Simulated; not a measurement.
RhPb (CsCl type), relaxed and computed with several functionals (plane waves, PAW).

```tsv
functional	a (Å)	ΔH_f (eV/atom)	B₀ by P(V) fit (GPa)
PBE	3.382	0.14	114
r²SCAN	3.346	0.09	128
PBEsol	?	?	?
```

### Question
Fill in the missing entries.

### Answer

- PBEsol, a (Å): 3.323
- PBEsol, ΔH_f (eV/atom): 0.12
- PBEsol, B₀ by P(V) fit (GPa): 136

Constructed cells (a structure type filled with these elements, in neither database checked): RhPb, CsCl type. All cells were relaxed under the symmetry of their starts (and spin orders); stability against distortions was not tested throughout. Rows with no word on spin ran without spin polarisation. Spin–orbit coupling is left out wherever it is not named.

Potentials: the earlier of the program's two PAW sets. The files were generated under PBE; for other functionals the program regenerates the frozen cores, and for LDA and PBEsol the local potential too.

The program is a plane-wave DFT code.

Formation energies count from the lowest solids of the elements computed at the same level, not from gases.
